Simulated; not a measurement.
Data:

PbS:
```
CELL_PARAMETERS angstrom
      2.11001     1.21821     3.44567
     -2.11001     1.21821     3.44567
      0.00000    -2.43643     3.44567
ATOMIC_POSITIONS crystal
  Pb 0.24981 0.24981 0.24981
  S  0.75019 0.75019 0.75019
```

This is the HSE06-relaxed structure.

Problem. All from HSE06 (plane waves, PAW), unless another level is named. Estimate the band gap.

Solution. 0.86 eV (direct).

Problem. What about the valence-band maximum?

Solution. at L.

Space group Fm-3m (rock salt). The HSE06 relaxation kept the symmetry of its start. The hybrid was solved on a coarse mesh, the path and, where they were found, the r²SCAN edge points; its band edges are the extreme levels among these. Spin–orbit coupling is left out wherever it is not named.

Potentials: the later of the program's two PAW sets.
